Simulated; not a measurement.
The elements of this relaxed trial crystal are hidden behind letters.

```
lattice vectors (Å)
   3.9120    0.0000    0.0000
   0.0000    3.9120    0.0000
   0.0000    0.0000    3.9120
fractional positions
X 0.0000 0.0000 0.0000
Z 0.5000 0.0000 0.5000
Z 0.0000 0.5000 0.5000
Z 0.5000 0.5000 0.0000
```

The calculation used DFT PBE, scalar-relativistic, plane waves, PAW. Cutoff 420 eV, Γ-centred 12×12×12 mesh (4-atom cell), Gaussian smearing of 0.10 eV, collinear spin.

- Space group: Pm-3m (No. 221)
- Conventional cell: a = 3.912 Å
- Volume per atom: 14.97 Å³
- Density: 17.78 g/cm³
- Energy over the elements: −0.19 eV/atom
- Gap on the 12×12×12 mesh of the 4-atom cell: 0 eV (a metal)
- Net moment per atom: 1.11 μB

Energies are uncorrected and count from the elements' standard states at the same level.

Task: X is a d-block element of period 4 and Z is a d-block element of period 6. Which elements are they?

Result: X = Fe, Z = Pt, so the formula is FePt3, here in the Cu3Au (L1_2) type. Density times volume gives a mean mass of 17.78 × 14.97/1.6605 = 160.3 u per atom, and this set has 160.3 u. Around Fe lie 12 Pt at 2.77 Å; Pt has 4 Fe at 2.77 Å and 8 Pt at 2.77 Å. 

Spin–orbit coupling, which can matter for Pt, is left out. Another magnetic order may lie lower. A later test with randomly moved atoms came back to the same energy, though modes that don't fit the test's cell weren't probed.

Wall times with 4 atoms in the input, where recorded: PBE single point, 12 s; PBE cell relaxation (2 runs), 17 to 30 s each. They ran on 4 threads of AMD EPYC 9R45 (Zen 5). Launch command: `dft run input.yaml --threads 4 --pin off --max-ram 8192MiB --backend cpu --events-out ev --progress --plain --runs-dir out`. Each time covers all that its run computed. The hosts were shared, and the program was a development build.
